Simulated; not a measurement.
The relaxed structure here is a generated cell of Mg: the first start was made by placing the elements on the sites of a structure type, and the end was not matched to a known phase here, so it may be hypothetical. Known forms of Mg include space group No. 194.

One stationary structure of Mg. Method: r2SCAN (plane waves to 500 eV, PAW, scalar-relativistic).

```xyz
2
Lattice="0.0000 3.4303 3.4303 3.4303 0.0000 3.4303 3.4303 3.4303 0.0000" Properties=species:S:1:pos:R:3 pbc="T T T"
Mg     5.1454     5.1454     5.1454
Mg     3.4303     3.4303     3.4303
```

**Question.** Determine the symmetry and give the standard cell with its independent sites.

**Answer.** Space group Fd-3m, origin choice 1 (No. 227); a = b = c = 6.861 Å, α = β = γ = 90.00°

```json
[
 {"atom": "Mg", "site": "8a", "symmetry": "-43m", "x": "0.0000", "y": "0.0000", "z": "0.0000"}
]
```

This is the diamond type.

**Question.** Give the shortest distances between elements (the closest pairs, up to four, under 3.6 Å).

**Answer.** Mg–Mg 2.97 Å.

```json
{
  "volume_per_atom": "40.36 Å³",
  "density": "1.00 g/cm³",
  "band_gap": "zero (metallic)",
  "Density of states at the Fermi level": "about 0.88 states/eV/atom (0.05 eV Fermi–Dirac broadening, 12×12×12 k-mesh)"
}
```

No spin polarisation in the result.

The run could not lose the symmetry of its start: the end is stationary, and may be a saddle point rather than a minimum.

All atoms sit on sites fixed by symmetry, so only the cell could relax.
